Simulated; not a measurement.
A generated cell, in the space group of a known form (sites not compared), of Co$_{3}$W: P6₃/mmc (No. 194), hP8; a = b = 5.0456 Å, c = 4.0446 Å, α = β = 90.00°, γ = 120.00°; Co 6h (0.162, 0.323, 0.250); W 2d (0.667, 0.333, 0.250). These are PBEsol (plane waves to 420 eV, PAW, scalar-relativistic) values and carry that method's errors. Element references, the lowest calculated here: Co (P6₃/mmc, ferromagnetic), W (Im-3m).

Predict the formation energy of this P6₃/mmc form of Co3W from the elements from PBEsol.

-0.14 eV/atom.

A lower structure of this composition may exist.

Static energies, no anion corrections, no zero-point energy. Values are rounded to 0.01 eV/atom. Not shown to be the ambient phase of their composition (a lower form may be missing, and a cell relaxed within its start's symmetry can be a saddle point): Co3W (P6₃/mmc). Spin-orbit coupling is missing from these energies, which matters for elements this heavy. Spin state reached: ferromagnetic (net 0.18 μB/atom); the run was started from antiparallel moments, which did not survive.
